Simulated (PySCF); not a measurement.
## F3Sn (SMILES [F][Sn]([F])[F], multiplicity 2): properties at several levels of theory

**Molecular properties.** Dipole moment: 3.29 D (B3LYP/def2-TZVPD, PySCF) [1]. Dipole moment: 3.07 D (PBE/def2-TZVPD, PySCF) [2]. Dipole moment: 3.20 D (r2SCAN/def2-TZVPD, PySCF) [2]. Mean static polarisability: 39.5 bohr³ (B3LYP/def2-TZVPD, PySCF) [1]. Mean static polarisability: 41.5 bohr³ (PBE/def2-TZVPD, PySCF) [2]. Mean static polarisability: 39.4 bohr³ (r2SCAN/def2-TZVPD, PySCF) [2].

[1] gas phase, geometry B3LYP-D3(BJ)/def2-SVP. [2] gas phase, geometry r2SCAN-D4/def2-SVP.

Levels differ between rows, so values are not all on one footing.
